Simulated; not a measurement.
Input:

Sn3O4:
```
CELL_PARAMETERS angstrom
      8.46157     0.00000     0.00000
      0.00000     8.84615     0.00000
      0.00000     0.00000     3.28443
ATOMIC_POSITIONS crystal
  Sn 0.16412 0.15306 0.50000
  Sn 0.83588 0.84694 0.50000
  Sn 0.33588 0.65306 0.50000
  Sn 0.66412 0.34694 0.50000
  Sn 0.00000 0.50000 0.00000
  Sn 0.50000 0.00000 0.00000
  O  0.83216 0.32734 0.00000
  O  0.16784 0.67266 0.00000
  O  0.66784 0.82734 0.00000
  O  0.33216 0.17266 0.00000
  O  0.62501 0.09823 0.50000
  O  0.37499 0.90177 0.50000
  O  0.87499 0.59823 0.50000
  O  0.12501 0.40177 0.50000
```

This is the PBE-relaxed structure. Cartesian axes are those of the cell as given.

**Question.** All from the unnamed program at the PBE level (PAW), unless another level is named. Estimate the electron effective mass.

**Answer.** 0.39, 0.61, 0.80 mₑ (principal values).

**Question.** What about the smallest direct gap on the standard path?

**Answer.** 1.38 eV.

**Question.** Give the formation energy from the elements (no fitted shifts).

**Answer.** -1.34 eV/atom.

**Question.** What about the weight of the conduction-edge state by species (Voronoi cells)?

**Answer.** Sn 53 %, O 47 %.

**Question.** And the valence-band maximum?

**Answer.** on the Z–U line, 18 % of the way from Z (k = -0.089, 0.000, -0.500).

**Question.** Give the conduction-band minimum.

**Answer.** at Γ.

Space group Pbam. The start of the workflow was typed in or built on a structure type; neither database checked (COD, Materials Project) lists it. Its standing as an ambient phase is unchecked. The PBE relaxation kept the symmetry of its start; its stability against distortions is not shown here. The volume moved by 42 % from the start of the relaxation. The references are the lowest solids computed at this level, not always the standard phases (solids in place of the gases). Scalar-relativistic: spin–orbit coupling is off unless named, which matters more the heavier the elements.

Potentials: the earlier of the program's two PAW sets.
